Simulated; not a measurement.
Input file for the program:

Input:
```yaml
crystal:
  lattice:
    - [0.0, 2.9666364756, 2.9666364756]
    - [2.9666364756, 0.0, 2.9666364756]
    - [2.9666364756, 2.9666364756, 0.0]
  atoms:
    - { symbol: Ga, position: [0.75, 0.75, 0.75] }
    - { symbol: Ga, position: [0.25, 0.25, 0.25] }
    - { symbol: Pt, position: [0.0, 0.0, 0.0] }
kpoints:
  mp_grid: { grid: [12, 12, 12] }
  band_path:
    path:
      - [[0.0, 0.0, 0.0], [0.5, 0.0, 0.5], [0.625, 0.25, 0.625]]  # Γ-X-U
      - [[0.375, 0.375, 0.75], [0.0, 0.0, 0.0], [0.5, 0.5, 0.5], [0.5, 0.25, 0.75], [0.5, 0.0, 0.5]]  # K-Γ-L-W-X
    npoints: 18
hamiltonian:
  xc: r2scan
  pseudopotentials: { kind: paw }
scf:
  n_extra_bands: 8
  convergence: { dr2_threshold: 0.0000000001 }
  occupations: { method: gaussian, width: 0.1 }
checkpoint: { write: metal.run }
output:
  forces: true
  stress: true
  eigenvalues: true
  cutoff_correction: 700 eV
  dos:
    e_range: [-15.0, 12.0]
    de: 0.05
    nscf_kmesh: { grid: [18, 18, 18] }
    projected: { site_lists: { cell: [Ga, Pt] } }
```

Output (shortened):

```
Pseudopotential: Ga, paw, valence charge 13
Pseudopotential: Pt, paw, valence charge 18
Functional definition: r2SCAN
Crystal: 3 atoms, lattice volume = 52.218 Å³
Basis set: ecut = 500 eV, 1363 PW (Γ), exchange–correlation on 128×128×128 points (64 copies of the dense FFT grid, shifted against one another)
Bands: 30, of which v1, the nominal top of the filled ones, is band 22 counted from 1 (21 counted from 0)
Symmetry: 48 space group operations
Space group: Fm-3m (ITA 225), of the structure as read, at distance tolerance 3.7e-5 Å
k-points: 72 of 1728
SCF iter   1: F=—  HF=-20119.210922 eV  |F-HF|=—  |Δ(HF+E_count)|=         —  Δρ=1.24e-2  dr2=6.36e-2  dr2_τ=2.64e-2  ethr=1.77e-3  ⟨swp⟩=5.2  Hψ=8628  notcnv=0  defer=12
preconditioner: auto → Kerker (q_TF=auto, 2.652 Å⁻¹)
SCF iter   2: F=—  HF=-20119.217010 eV  |F-HF|=—  |Δ(HF+E_count)|=   6.09e-3  Δρ=4.30e-3  dr2=8.00e-3  dr2_τ=1.22e-3  ethr=1.45e-4  ⟨swp⟩=2.0  Hψ=4441  notcnv=0  defer=167
SCF iter   3: F=—  HF=-20119.217058 eV  |F-HF|=—  |Δ(HF+E_count)|=   4.86e-5  Δρ=2.50e-3  dr2=1.76e-3  dr2_τ=1.08e-4  ethr=1.82e-5  ⟨swp⟩=2.6  Hψ=3130  notcnv=0  defer=167
SCF iter   4: F=—  HF=-20119.217073 eV  |F-HF|=—  |Δ(HF+E_count)|=   1.49e-5  Δρ=6.69e-4  dr2=3.01e-4  dr2_τ=2.18e-5  ethr=4.00e-6  ⟨swp⟩=2.0  Hψ=2734  notcnv=0  defer=167
SCF iter   5: F=—  HF=-20119.217066 eV  |F-HF|=—  |Δ(HF+E_count)|=   7.11e-6  Δρ=2.82e-4  dr2=6.89e-5  dr2_τ=1.17e-6  ethr=6.84e-7  ⟨swp⟩=2.1  Hψ=3528  notcnv=0  defer=167
SCF iter   6: F=—  HF=-20119.217077 eV  |F-HF|=—  |Δ(HF+E_count)|=   1.07e-5  Δρ=7.61e-5  dr2=3.64e-6  dr2_τ=8.48e-7  ethr=1.57e-7  ⟨swp⟩=2.0  Hψ=2392  notcnv=0  defer=167
SCF iter   7: F=—  HF=-20119.217076 eV  |F-HF|=—  |Δ(HF+E_count)|=   9.64e-7  Δρ=2.88e-5  dr2=8.26e-7  dr2_τ=4.40e-8  ethr=8.26e-9  ⟨swp⟩=2.8  Hψ=3353  notcnv=0  defer=167
SCF iter   8: F=—  HF=-20119.217076 eV  |F-HF|=—  |Δ(HF+E_count)|=   1.26e-8  Δρ=8.51e-6  dr2=3.23e-8  dr2_τ=2.18e-9  ethr=1.88e-9  ⟨swp⟩=2.0  Hψ=2467  notcnv=0  defer=167
SCF iter  11: F=-20119.217076 eV  HF=-20119.217076 eV  |F-HF|=1.09e-11  |Δ(HF+E_count)|=  4.73e-11  Δρ=1.28e-7  dr2=5.37e-12  dr2_τ=2.06e-13  ethr=1.00e-12  ⟨swp⟩=9.0  Hψ=9632  notcnv=0
SCF 1 converged in 11 iterations: F = -20119.217076 eV  dr2 = 5.37e-12
NSCF: frozen V_eff on 110 k-points
NSCF: frozen V_eff on 195 k-points
SCF converged after 11 iterations
Free energy (F): -20119.217076 eV
Harris-Foulkes:  -20119.217076 eV  (|F-HF|=1.09e-11)
Internal energy: -20119.212288 eV  (E = F + TS)
E sigma→0 (E₀):  -20119.214682 eV
Entropy (-TS):   -0.004788 eV (-1.596 meV/atom)
Estimated correction to a cutoff of 700 eV: -0.003640 eV
Fermi energy:    13.525063 eV
--- Per-component energies (eV) ---
  E_band       = -315.395879
  E_kinetic    = 870.452803
  E_local      = -5614.930661  (includes V_loc(G=0)·N_el)
  E_nonlocal   = 1055.039432
  E_hartree    = 2477.833822
  E_xc         = -376.036414
  E_vxc        = -459.332341  (∫ρ·V_xc dr)
  E_paw        = -13489.151336  (= ΣΔE_a)
  E_vpaw       = -1150.878154  (= ΣTr[D̂ρ^β])
  E_aug_tail   = 0.000077  (compensation charges beyond the density's cutoff)
  E_vtau       = 28.585416  (kinetic-family band-sum trace: ∫τ·v_τ [+ j·A + Jᵃ·Aᵃ] dr)
  E_ewald      = -5040.882378
  E_core_change = -1.537634  (= ΣΔE_core)
  E_smearing   = -0.004788  (= −TS)
  E_closure    =  0.000000  (closes the sum)
  Σ components = -20119.217076   (vs F -20119.217076, Δ=0.00e0)
  [band-id]    e_kinetic+e_local+e_nonlocal+2·e_hartree+e_vxc+e_vpaw+e_augmentation_tail+e_vtau = -315.395784   (vs E_band -315.395879, Δ=9.50e-5)
--- Forces (eV/Å), atoms counted from 1 ---
  atom   1  Ga     0.00000000     0.00000000     0.00000000
  atom   2  Ga     0.00000000     0.00000000     0.00000000
  atom   3  Pt     0.00000000     0.00000000     0.00000000
  max |Σ_I F_I| component: 1.85e-16 eV/Å
--- Stress (GPa, compression-positive) ---
       -0.000051       0.000000       0.000000
        0.000000      -0.000051       0.000000
        0.000000       0.000000      -0.000051
  P = ⅓ Tr σ = -0.0001 GPa (-0.001 kbar)
--- Band table (eV; the first three rows and the last of 72) ---
  k-point 0: bands = ["-87.3686", "-41.0056", "-41.0056", "-41.0056", "-2.0849", "-2.0849", "-1.9752", "-1.9752", "-1.9752", "-1.8027", "-1.8027", "-1.8027", "-1.6644", "-1.6644", "1.9619", "8.2306", "8.2306", "8.2306", "9.9794", "9.9794", "13.9202", …
  k-point 1: bands = ["-87.3686", "-41.0058", "-41.0057", "-41.0057", "-2.0776", "-2.0776", "-1.9774", "-1.9723", "-1.9723", "-1.8054", "-1.8054", "-1.8025", "-1.6719", "-1.6719", "2.0644", "8.0993", "8.2739", "8.2739", "9.9594", "9.9594", "14.0557", …
  k-point 2: bands = ["-87.3686", "-41.0064", "-41.0057", "-41.0057", "-2.0563", "-2.0563", "-1.9806", "-1.9638", "-1.9638", "-1.8134", "-1.8134", "-1.8051", "-1.6938", "-1.6938", "2.3675", "7.7667", "8.3901", "8.3901", "9.9167", "9.9167", "13.9754", …
  k-point 71: bands = ["-87.3686", "-41.0077", "-41.0077", "-41.0068", "-1.9862", "-1.9862", "-1.9854", "-1.9389", "-1.8791", "-1.8791", "-1.8620", "-1.8139", "-1.7756", "-1.7756", "6.4380", "6.4380", "7.8631", "8.2964", "9.8158", "10.2857", "10.5250", …
```

Cost: roughly 40 core-seconds on shared cores.

The workflow started from a Materials Project entry (that database holds measured and hypothetical structures alike); the Crystallography Open Database files this formula in space group No. 225, but the cells were not matched. Whether it is the stable phase at ambient conditions was not checked. The r²SCAN relaxation kept the symmetry of its start; whether a distortion lowers the energy is not shown. The run is not spin-polarised. Scalar-relativistic: spin–orbit coupling is off unless named, which matters more the heavier the elements.

Potentials: the later of the program's two PAW sets.

The program is a plane-wave DFT code.
